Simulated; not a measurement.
InGa₃AsP and its competing phases

Method: DFT PBE, scalar-relativistic, plane waves, PAW. Settings: cutoff 420 eV, Γ-centred meshes spaced at most about 0.3 Å⁻¹, and about 0.25 Å⁻¹ or finer for metals (2π included), Gaussian smearing. No spin polarisation.

Energies over the elements count from the elements' standard structures at the same level, with no fitted energy shifts. The references include black phosphorus.

These are static total energies at zero pressure. The reference forms of As and P are held partly by dispersion forces, which this level lacks.

The competitors are the elements and 17 reference phases of this chemical system (from databases or known types, among them AsP, Ga2AsP, Ga3As, GaAs, GaP, In2GaAs3, In3As, In3Ga), relaxed at the same level; other known phases may be missing.

The candidate was reached from: random cell.

```cif
data_structure
_symmetry_space_group_name_H-M 'P4/mmm'
_symmetry_Int_Tables_number 123
_cell_length_a 5.2310
_cell_length_b 5.2310
_cell_length_c 5.3553
_cell_angle_alpha 90.000
_cell_angle_beta 90.000
_cell_angle_gamma 90.000
_cell_volume 146.54
loop_
_atom_site_label
_atom_site_type_symbol
_atom_site_symmetry_multiplicity
_atom_site_Wyckoff_symbol
_atom_site_fract_x
_atom_site_fract_y
_atom_site_fract_z
_atom_site_occupancy
In1 In 1 d 0.50000 0.50000 0.50000 1
Ga1 Ga 2 f 0.00000 0.50000 0.00000 1
Ga2 Ga 1 a 0.00000 0.00000 0.00000 1
P1 P 1 b 0.00000 0.00000 0.50000 1
As1 As 1 c 0.50000 0.50000 0.00000 1
```

**Question.** Into what would it decompose?

**Answer.** Its formation energy is 0.362 eV/atom. The lowest competing mixture at this composition is this:

```json
{"phase": "In", "space group": "-", "source": "element", "share of atoms": "0.1667", "ΔE_f (eV/atom)": "-0.0017"}
{"phase": "Ga", "space group": "-", "source": "element", "share of atoms": "0.1667", "ΔE_f (eV/atom)": "-0.0013"}
{"phase": "GaAs", "space group": "F-43m (No. 216)", "source": "COD", "share of atoms": "0.3333", "ΔE_f (eV/atom)": "-0.352"}
{"phase": "GaP", "space group": "F-43m (No. 216)", "source": "Materials Project", "share of atoms": "0.3333", "ΔE_f (eV/atom)": "-0.432"}
```

The lowest database cells of In (-0.0017) and Ga (-0.0013) lie slightly below the reference, hence the non-zero entries.

The mixture lies at -0.262 eV/atom, and the candidate lies 0.62 eV/atom above it. The candidate matches no cell in the subsets of the Crystallography Open Database and the Materials Project at hand. The margin is far too high for a likely synthesis.
